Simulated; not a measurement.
## Ni: Cd on the Ni sites

Theory: DFT PBEsol, scalar-relativistic, plane waves, PAW. Run with 420 eV cutoff, 8×8×8 k-mesh, Gaussian smearing of 0.10 eV, collinear spin.

Reference structure (relaxed):

```
Ni
1.0
     3.46167    0.00000    3.46167
     0.00000   -3.46167    3.46167
     3.46167   -3.46167    0.00000
Ni
8
Cartesian
  1.7308 -1.7308 0.0000
  1.7308 -3.4617 1.7308
  3.4617 -1.7308 1.7308
  3.4617 -3.4617 3.4617
  0.0000 0.0000 0.0000
  0.0000 -1.7308 1.7308
  1.7308 0.0000 1.7308
  1.7308 -1.7308 3.4617
```

Cd takes some of the 8 Ni sites (atoms counted from 1 in the order above); cell and atoms are relaxed within the symmetry of each ordered start. In these cells symmetry holds every atom in place, which can leave the energies too high. The mixing energy is per mixed site over the two end members in this structure and cell, which needn't be the stable phases, so a gain doesn't show that the mixture is stable. These are small ordered cells, not random alloys.

Starting moments were lost in some runs.

| x(Cd) | sites with Cd | ΔH_mix (meV/site) | V (Å³/atom) | excess V (%) | space group | moment (μB/cell) |
| --- | --- | --- | --- | --- | --- | --- |
| 0.000 | none | 0.0 | 10.37 | 0.00 | Fm-3m (225) | 4.72 |
| 0.125 | 8 | ? | ? | ? | ? | ? |
| 0.250 | 2 3 | 151.0 | 12.37 | -5.03 | Cmmm (65) | 1.61 |
| 0.500 | 1 3 4 8 | ? | ? | ? | ? | ? |
| 0.500 | 1 2 3 5 | 200.9 | 14.67 | -6.37 | Fd-3m (227) | 0.00 |
| 0.750 | 1 3 4 5 6 8 | 45.9 | 17.07 | -6.84 | Pm-3m (221) | 0.00 |
| 0.750 | 1 3 4 5 7 8 | 91.2 | 17.24 | -5.91 | Cmmm (65) | 0.00 |
| 1.000 | all | 0.0 | 20.97 | 0.00 | Fm-3m (225) | 0.00 |

Q: Fill in the row with Cd on sites 8.

A: ΔH_mix 102.6 meV/site; V 11.35 Å³/atom; excess V -2.99 %; space group Fm-3m (225); moment 2.98 μB/cell.

Q: Fill in the row with Cd on sites 1 3 4 8.

A: ΔH_mix 124.6 meV/site; V 14.56 Å³/atom; excess V -7.10 %; space group Imma (74); moment 0.00 μB/cell.

Cost: 8 runs of about 39 core-minutes in all, on Intel Xeon 6975P-C (Granite Rapids) (shared hosts).